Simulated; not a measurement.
The relaxed structure here is a generated cell of Ti: the first start was made by a random draw of sites in a space group, and the end was not matched to a known phase here, so it may be hypothetical. Known forms of Ti include space group No. 194.

The end point of a relaxation of Ti. Space group P6/mmm (No. 191), AFLOW prototype A_hP1_191_a (A_f, as in Sn). All values below come from PBE (plane waves to 420 eV, PAW, scalar-relativistic).

Space group P6/mmm (No. 191); a = 2.732 Å, b = 2.732 Å, c = 2.737 Å, α = 90.00°, β = 90.00°, γ = 120.00°

```json
[
 {"atom": "Ti", "site": "1b", "symmetry": "6/mmm", "x": "0.0000", "y": "0.0000", "z": "0.5000"}
]
```

| Property | Value |
|---|---|
| Volume per atom | 17.69 Å³ |
| Shortest distances | Ti–Ti 2.73 Å |
| k-mesh | 19×19×17 |

No spin polarisation in the result.

The run could not lose the symmetry of its start, so the end can be a saddle point.
